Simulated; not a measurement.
AgI (rock salt, space group No. 225) at seven volumes, the unnamed program at the HSE06 level (PAW), scaled uniformly. One row is withheld.

```csv
V (Å³/atom),P (GPa),gap on the k-mesh (eV)
26.515,4.19,1.57
27.389,?,?
28.263,1.14,1.77
29.137,0.00,1.86
30.011,-0.93,1.95
30.885,-1.70,2.02
31.760,-2.33,2.09
```

**Question.** Fit the shown pressures and predict the withheld one.

**Answer.** P = (3/2)B₀(x^(7/2) − x^(5/2))[1 + (3/4)(B′ − 4)(x − 1)] with x = (V₀/V)^(2/3). Least squares on the six rows gives V₀ = 29.139 Å³/atom, B₀ = 34.3 GPa, B′ = 5.49. At V = 27.389, x = 1.0422 and P = 2.52 GPa. The run itself gave 2.52 GPa.

**Question.** Do the same for the gap.

**Answer.** A parabola in y = ln(V/V₀) gives E_g = 1.86 + (2.9)y + (-2)y² eV; at y = -0.0619 that is 1.67 eV. The run gave 1.67 eV.

Space group Fm-3m (rock salt). This is a known high-pressure phase of the composition, computed here without temperature, at volumes around that of zero pressure. The HSE06 relaxation kept the symmetry of its start; whether a distortion lowers the energy is not shown. No spin polarisation was allowed. Spin–orbit coupling is left out wherever it is not named.

Potentials: the later of the program's two PAW sets.
